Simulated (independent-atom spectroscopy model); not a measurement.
## X-ray reflectivity of Ag / SnO₂ / In₂O₃ / SrTiO₃

Simulated: specular X-ray reflectivity by Parratt recursion with Névot-Croce roughness and Henke factors; no beam divergence or background; θ is the grazing angle of incidence, not 2θ. Photon energy 8047.8 eV; layers from the top.

```tsv
layer	density (g/cm³)	thickness (nm)	roughness of its top (nm)
Ag	9.37	7.03	0.86
SnO₂	6.45	14.1	0.59
In₂O₃	6.76	27	0.97
SrTiO₃	5.12	substrate	0.75
```

```
θ (°)  log₁₀ R
 0.07    -0.01
 0.09    -0.02
 0.11    -0.02
 0.13    -0.03
 0.15    -0.03
 0.17    -0.04
 0.19    -0.04
 0.21    -0.05
 0.23    -0.06
 0.25    -0.07
 0.27    -0.08
 0.29    -0.09
 0.31    -0.11
 0.33    -0.14
 0.35    -0.20
 0.37    -0.31
 0.39    -0.39
 0.41    -0.47
 0.43    -0.55
 0.45    -0.70
 0.47    -0.78
 0.49    -0.87
 0.51    -1.04
 0.53    -1.12
 0.55    -1.19
 0.57    -1.37
 0.59    -1.57
 0.61    -1.66
 0.63    -1.79
 0.65    -2.06
 0.67    -2.28
 0.69    -2.30
 0.71    -2.41
 0.73    -2.73
 0.75    -2.85
 0.77    -2.74
 0.79    -2.84
 0.81    -3.04
 0.83    -2.91
 0.85    -2.74
 0.87    -2.76
 0.89    -2.87
 0.91    -2.84
 0.93    -2.75
 0.95    -2.77
 0.97    -2.91
 0.99    -3.00
 1.01    -2.95
 1.03    -2.95
 1.05    -3.06
```

The reflectivity stays below one half from 0.37° on. Away from its ends the grid shows 4 minima deeper than 0.02 in log₁₀ R, and log₁₀ R is -3.1 at 1.05°.
